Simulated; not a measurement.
Monolayer HfGe₂N₄ (MA2Z4 (octahedral core, outer Z over the far inner Z)-type, P-3m1 in the vacuum cell, 7 atoms) under equal strain ε along x and y, atoms relaxed, plane-wave PAW r²SCAN+D4. Strained cells keep size and symmetry, so buckling is not allowed; words on stability below refer to the unstrained layer.

```
ε (%)  tension xx (N/m)  gap on the k-mesh (eV)
-----  ----------------  ----------------------
-4               -26.00                    1.41
-2               -11.93                    1.63
0                  0.00                    1.78
2                  9.94                    1.58
4                     ?                       ?
```

Task: Fit the shown tensions and predict the withheld one.

Result: A parabola gives σ = 0.02 + 547.1ε + (-2581)ε² N/m, whose slope estimates C11 + C12. At ε = 0.04 that is 17.77 N/m. The run itself gave 18.04 N/m.

Task: Do the same for the gap, with a straight line.

Result: E_g = 1.63 + (3.30)ε eV gives 1.76 eV. The run gave 1.26 eV, so a line does not hold over the range.

The layer was typed in or built on a layer type; whether it exists free-standing was not checked. The cell was relaxed with r²SCAN+D4 under the symmetry of its start; its stability against distortions is not shown here. No spin polarisation was allowed. Spin–orbit coupling is left out wherever it is not named.

Potentials: the later of the program's two PAW sets.
